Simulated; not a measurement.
# Migration of Sb in SnS

The calculation used DFT PBE, scalar-relativistic, plane waves, PAW. Settings: 420 eV cutoff, 3×3×2 k-mesh, shifted by half a step, Gaussian smearing of 0.02 eV, collinear spin.

In a supercell of 16 host sites, Sb trades places with a neighbouring Sn vacancy, moving 4.05 Å between the relaxed ends. Climbing-image nudged elastic band at fixed cell with images 0 (start) to 4 (end), the path measured over all atoms, converged to 0.05 eV/Å; the order of the saddle wasn't checked, and the small cell leaves errors of about a tenth of an eV.

With moments and this functional the run may sit in a state above the lowest one. Spin-orbit coupling is left out, which matters for the bands and energies of heavy elements. The starting moments weren't kept.

Start:

```yaml
crystal:
  lattice:
    - [2.05867, 5.91567, -4.12059]
    - [2.05867, 5.91567, 4.12059]
    - [8.23466, 0.00000, 0.00000]
  atoms:
    - { symbol: Sb, position: [0.26396, 0.02307, 0.46172] }
    - { symbol: Sn, position: [0.74867, 0.51360, 0.43564] }
    - { symbol: Sn, position: [0.23639, 0.01813, 0.93484] }
    - { symbol: Sn, position: [0.75981, 0.50223, 0.95194] }
    - { symbol: Sn, position: [0.24066, 0.51280, 0.07077] }
    - { symbol: Sn, position: [0.73027, 0.97068, 0.06925] }
    - { symbol: Sn, position: [0.75031, 0.01197, 0.58275] }
    - { symbol: S, position: [0.48053, 0.21886, 0.30184] }
    - { symbol: S, position: [0.96698, 0.73168, 0.30214] }
    - { symbol: S, position: [0.49586, 0.19576, 0.83814] }
    - { symbol: S, position: [0.95436, 0.74393, 0.82911] }
    - { symbol: S, position: [0.02510, 0.28272, 0.15696] }
    - { symbol: S, position: [0.52852, 0.74006, 0.18183] }
    - { symbol: S, position: [0.05172, 0.24723, 0.66739] }
    - { symbol: S, position: [0.52042, 0.79084, 0.65138] }
```

Atom 1 jumps to (3.839, -1.698, -3.127) Å.

Problem. Give the energy along the band and the structure at its top.

Solution.
| image | path (Å) | E − E(0) (eV) | Sb x (Å) | Sb y (Å) | Sb z (Å) | force on Sb (eV/Å) |
| --- | --- | --- | --- | --- | --- | --- |
| 0 | 0.00 | 0.000 | 4.393 | 1.698 | -0.993 | 0.00 |
| 1 | 1.71 | 0.806 | 4.085 | 1.307 | -1.531 | 1.04 |
| 2 | 3.43 | 1.238 | 4.128 | 0.007 | -2.063 | 0.01 |
| 3 | 5.12 | 0.868 | 4.156 | -1.283 | -2.594 | 0.99 |
| 4 | 6.82 | 0.000 | 3.839 | -1.698 | -3.127 | 0.00 |

Barrier 1.24 eV. Image 2:
```yaml
crystal:
  lattice:
    - [2.05867, 5.91567, -4.12059]
    - [2.05867, 5.91567, 4.12059]
    - [8.23466, 0.00000, 0.00000]
  atoms:
    - { symbol: Sb, position: [0.25099, 0.75024, 0.50094] }
    - { symbol: Sn, position: [0.77709, 0.50768, 0.46653] }
    - { symbol: Sn, position: [0.22931, 0.00587, 0.96387] }
    - { symbol: Sn, position: [0.78404, 0.47982, 0.00736] }
    - { symbol: Sn, position: [0.27141, 0.49359, 0.03629] }
    - { symbol: Sn, position: [0.71541, 0.01837, 0.99271] }
    - { symbol: Sn, position: [0.72508, 0.99467, 0.53063] }
    - { symbol: S, position: [0.56535, 0.26272, 0.20856] }
    - { symbol: S, position: [0.99227, 0.73727, 0.32753] }
    - { symbol: S, position: [0.44219, 0.23198, 0.80988] }
    - { symbol: S, position: [0.96724, 0.74405, 0.78077] }
    - { symbol: S, position: [0.05680, 0.26920, 0.19079] }
    - { symbol: S, position: [0.53157, 0.75378, 0.22078] }
    - { symbol: S, position: [0.93471, 0.23426, 0.79284] }
    - { symbol: S, position: [0.50655, 0.76649, 0.67053] }
```

Cost: 1 run of about 2.2 core-hours, on Oxide Virtual Turin-like Processor (Zen 5) (shared hosts).